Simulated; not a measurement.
## LaAs and its competing phases

Theory: DFT PBE, scalar-relativistic, plane waves, PAW. All cells share a 420 eV cutoff and Γ-centred k meshes spaced at most about 0.3 Å⁻¹ (about 0.25 or finer for metals, 2π included). No spin polarisation.

Energies over the elements count from the elements' standard structures at the same level, with no fitted energy shifts.

These are static total energies at zero pressure. The reference form of As is held partly by dispersion forces, which this level lacks.

The competitors are the elements and 2 reference phases of this chemical system (from databases or known types: LaAs, LaAs2), relaxed at the same level; other known phases may be missing.

The candidate was reached from: TaP type (P-6m2).

Space group P-6m2 (No. 187). a = 4.236 Å, b = 4.236 Å, c = 3.876 Å, α = 90.00°, β = 90.00°, γ = 120.00°
| atom | site | symmetry | x | y | z |
| --- | --- | --- | --- | --- | --- |
| La | 1e | -6m2 | 0.6667 | 0.3333 | 0.0000 |
| As | 1b | -6m2 | 0.0000 | 0.0000 | 0.5000 |

Q: Is it stable, and against what?

A: Not the lowest form: another structure of the same formula lies lower. Its formation energy is -1.304 eV/atom. The lowest competing phase at this composition is this:

| phase | space group | source | share of atoms | ΔE_f (eV/atom) |
| --- | --- | --- | --- | --- |
| LaAs | Fm-3m (No. 225) | Materials Project | 1.0000 | -1.566 |

The candidate lies 0.26 eV/atom above this phase. The candidate matches no cell in the subsets of the Crystallography Open Database and the Materials Project at hand. The margin is far too high for a likely synthesis. It has the tungsten carbide type.
